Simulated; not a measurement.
An unnamed-code run. Input:

Unnamed-code input:
```yaml
crystal:
  lattice:
    - [2.2111486461, 1.276607266, 7.2063282442]
    - [-2.2111486461, 1.276607266, 7.2063282442]
    - [0.0, -2.5532145321, 7.2063282442]
  atoms:
    - { symbol: Te, position: [0.5, 0.5, 0.5] }
    - { symbol: Pb, position: [0.7414944177, 0.7414944177, 0.7414944177] }
    - { symbol: Pb, position: [0.2585055823, 0.2585055823, 0.2585055823] }
    - { symbol: S, position: [0.0, 0.0, 0.0] }
kpoints:
  mp_grid: { grid: [7, 7, 7] }
hamiltonian:
  xc: r2scan
  pseudopotentials: { kind: paw }
scf:
  occupations: { method: gaussian, width: 0.01 }
relax:
  f_tol: 0.002
  max_steps: 60
  cell: { stress_tol: 0.008 }
output: { eigenvalues: true }
```

Output (shortened):

```
Relaxation: its limit of steps is 60 (relax.max_steps)
basis.fft_grid_basis auto: the FFT boxes are laid along the combinations [[1, 0, -1], [0, 1, -1], [0, 0, 1]] of the cell's own vectors, 4.422, 4.422 and 7.645 …
Pseudopotentials: kind: paw
Pseudopotential: Te, paw, valence charge 16
Pseudopotential: Pb, paw, valence charge 14
Pseudopotential: S, paw, valence charge 6
Functional definition: r2SCAN
Crystal: 4 atoms, lattice volume = 122.051 Å³
Basis set: ecut = 500 eV, 3009 PW (Γ), FFT grids on a1−a3, a2−a3, a3, exchange–correlation on 144×144×240 points (64 copies of the dense FFT grid, shifted against one another)
Bands: 30, of which v1, the nominal top of the filled ones, is band 25 counted from 1 (24 counted from 0)
Symmetry: 12 space group operations
Space group: R-3m (ITA 166), of the structure as read, at distance tolerance 5.0e-5 Å
k-points: 44 of 343
PAW frozen core: Te, regenerated for the run's functional
PAW frozen core: Pb, regenerated for the run's functional
PAW frozen core: S, regenerated for the run's functional
Initial wavefunctions: pseudopotential atomic-orbital guess
Eigensolver: davidson
Functional: x = r2scan, c = r2scan; τ floored in thin density (d = 2e-4 eV/Å³)
all-band conjugate gradients solve this SCF's bands
SCF 1 converged in 7 iterations: F = -31744.595915 eV  dr2 = 1.19e-8
relax step   1: F+E_penalty+E_count = -31744.59591522 eV  Δ(F+E_penalty+E_count) = +0.000e0 eV  max|allowed force component| = 4.069e-4 eV/Å  Δτ_max = 0.0000 Å  P = -0.011 GPa  Ω = 122.051 Å³  (7 SCF iters, dr2 threshold 1.00e-7 eV, accepted)
density extrapolation: transplant  |δρ|_rms = 1.748e-2 e/Å³  SAD shift = 2.899e-4 e/Å³
Crystal: 4 atoms, lattice volume = 122.010 Å³
Initial density: handed on by an earlier stage of this run
Initial wavefunctions: those handed on with the density
SCF 2 converged in 6 iterations: F = -31744.595919 eV  dr2 = 1.98e-10
relax step   2: F+E_penalty+E_count = -31744.59591897 eV  Δ(F+E_penalty+E_count) = -3.754e-6 eV  max|allowed force component| = 6.310e-4 eV/Å  Δτ_max = 0.0001 Å  P = +0.005 GPa  Ω = 122.010 Å³  energy of the carried Pulay correction = +3.004e-6 eV  (6 SCF …
Crystal: 4 atoms, lattice volume = 122.010 Å³
Initial wavefunctions: pseudopotential atomic-orbital guess (no wavefunctions were taken with the density)
SCF 3 converged in 5 iterations: F = -31744.595916 eV  dr2 = 4.94e-13
relax step   3: F+E_penalty+E_count = -31744.59591574 eV  Δ(F+E_penalty+E_count) = +3.235e-6 eV  max|allowed force component| = 6.258e-4 eV/Å  Δτ_max = 0.0000 Å  P = +0.005 GPa  Ω = 122.010 Å³  stress off target by 5.35e-3 GPa  SCF on the basis re-selected at …
SCF converged after 5 iterations
Stability not checked: this state was not tested for a lower state beside it, because too few of the mixer's solves of this state at the end of the SCF gave a …
Free energy (F): -31744.595916 eV
Harris-Foulkes:  -31744.595916 eV  (|F-HF|=1.46e-11)
Internal energy: -31744.595916 eV  (E = F + TS)
E sigma→0 (E₀):  -31744.595916 eV
Fermi energy:    8.598849 eV
--- Per-component energies (eV) ---
  E_band       = -417.180449
  E_kinetic    = 858.905917
  E_local      = -3724.942788  (includes V_loc(G=0)·N_el)
  E_nonlocal   = 419.703570
  E_hartree    = 1784.556394
  E_xc         = -624.151353
  E_vxc        = -496.554660  (∫ρ·V_xc dr)
  E_paw        = -26158.864299  (= ΣΔE_a)
  E_vpaw       = -1075.584217  (= ΣTr[D̂ρ^β])
  E_aug_tail   = -0.000002  (compensation charges beyond the density's cutoff)
  E_vtau       = 32.178931  (kinetic-family band-sum trace: ∫τ·v_τ [+ j·A + Jᵃ·Aᵃ] dr)
  E_ewald      = -4301.909448
  E_core_change = 2.106094  (= ΣΔE_core)
  E_smearing   =  0.000000  (= −TS)
  E_closure    =  0.000000  (closes the sum)
  Σ components = -31744.595916   (vs F -31744.595916, Δ=0.00e0)
--- Forces (eV/Å), atoms counted from 1 ---
  atom   1  Te     0.00000000     0.00000000     0.00000000
  atom   2  Pb     0.00000000     0.00000000    -0.00062575
  atom   3  Pb     0.00000000     0.00000000     0.00062575
  atom   4  S      0.00000000     0.00000000     0.00000000
  max |Σ_I F_I| component: 0.0 eV/Å
--- Stress (GPa, compression-positive) ---
        0.005311       0.000000       0.000000
        0.000000       0.005311       0.000000
        0.000000       0.000000       0.005353
  P = ⅓ Tr σ = 0.0053 GPa (0.053 kbar)
  The stress holds the Pulay correction. Without it, at fixed plane waves, as pw.x and ABINIT print it: P = -0.0065 GPa
  The stress includes an estimate of the error left by incomplete SCF convergence (largest component  0.0000 GPa …
--- Band table (eV; the first three rows and the last of 44) ---
  k-point 0: bands = ["-28.7874", "-28.7866", "-28.7866", "-28.7626", "-28.7626", "-9.3129", "-9.3129", "-9.3013", "-9.3013", "-9.2975", "-9.2963", "-9.2872", "-9.2872", "-9.2656", "-9.2656", "-5.2683", "-3.3874", "-0.6529", "2.1331", "5.9500", "5.9500", …
  k-point 1: bands = ["-28.7873", "-28.7867", "-28.7866", "-28.7626", "-28.7623", "-9.3232", "-9.3081", "-9.3040", "-9.2997", "-9.2947", "-9.2923", "-9.2905", "-9.2841", "-9.2703", "-9.2658", "-5.1317", "-3.2794", "-0.5008", "1.6571", "5.5247", "5.7945", …
  k-point 2: bands = ["-28.7871", "-28.7869", "-28.7867", "-28.7625", "-28.7618", "-9.3462", "-9.3116", "-9.3044", "-9.3029", "-9.2920", "-9.2877", "-9.2842", "-9.2750", "-9.2740", "-9.2651", "-4.7747", "-3.0036", "-0.2238", "0.8077", "4.2153", "5.4802", …
  k-point 43: bands = ["-28.7873", "-28.7867", "-28.7866", "-28.7626", "-28.7623", "-9.3184", "-9.3062", "-9.3062", "-9.2978", "-9.2938", "-9.2931", "-9.2885", "-9.2883", "-9.2712", "-9.2692", "-5.0049", "-3.6405", "0.3196", "1.0659", "5.3481", "5.6946", …
  band table: 30 of 30 bands, residual norms ≤ 1.0e-3 eV
--- Relaxed structure (2 steps of the walk, 2 accepted, 1 SCFs on fresh bases) ---
  F+E_penalty+E_count = -31744.59591574 eV   max|allowed force component| = 6.258e-4 eV/Å   (the final SCF, on the basis selected at the relaxed cell)
to start a new deck from the relaxed geometry:
  cell:  # Å, volume = 122.0099 Å³
    - [2.210890421453591, 1.2764581799583308, 7.205598044662124]
    - [-2.210890421453591, 1.2764581799583308, 7.205598044662124]
    - [0.0, -2.5529163599666567, 7.205598044653268]
  atoms:
    - { symbol: Te, position: [0.49999999999999994, 0.49999999999999994, 0.49999999999999994] }
    - { symbol: Pb, position: [0.741500084825703, 0.741500084825703, 0.7415000848257028] }
    - { symbol: Pb, position: [0.2584999151742971, 0.2584999151742971, 0.2584999151742971] }
    - { symbol: S, position: [0.0, 0.0, 0.0] }
```

Cost: roughly 30 core-seconds on shared cores.

The first step of the workflow began from a Materials Project structure, measured or hypothetical; the Crystallography Open Database copy checked does not list it. Its standing as an ambient phase is unchecked. The r²SCAN relaxation kept the symmetry of its start; whether a distortion lowers the energy is not shown. Scalar-relativistic: spin–orbit coupling is off unless named, which matters more the heavier the elements.

Potentials: the later of the program's two PAW sets.

The unnamed code is a plane-wave DFT program.
